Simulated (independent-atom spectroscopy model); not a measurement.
# Ion backscattering of Na₂CrF₄

Material: Na₂CrF₄, density 3.195 g/cm³ (from a cell in the Crystallography Open Database). Simulated ion backscattering from a thin film (Rutherford cross sections with L'Ecuyer screening, mean atomic weights, no energy loss or resonances); ideal resolution, and atoms about as light as the ion give no peak.

Input settings:

```yaml
task: "rbs"
elements: ["Na", "Cr", "F"]
counts: [2, 1, 4]
density: 3.195   # g/cm^3
ion: "He"
ion_energy: 2.0   # MeV
scattering_angle: 150   # deg
```

Conditions: 2 MeV ⁴He ions, scattering angle 150°.

| energy (keV) | assignment | relative intensity | kinematic factor | cross section (b/sr) |
| --- | --- | --- | --- | --- |
| 900 | F | 52.6 | 0.4498 | 0.111 |
| 1037 | Na | 40.3 | 0.5185 | 0.170 |
| 1500 | Cr | 100.0 | 0.7498 | 0.846 |

Question: How do the shares of the listed intensity compare with the atomic fractions?

Answer: Cr: 51.8 % of the intensity, 14.3 % of the atoms; F: 27.3 % of the intensity, 57.1 % of the atoms; Na: 20.9 % of the intensity, 28.6 % of the atoms. The Rutherford cross section grows roughly as Z².
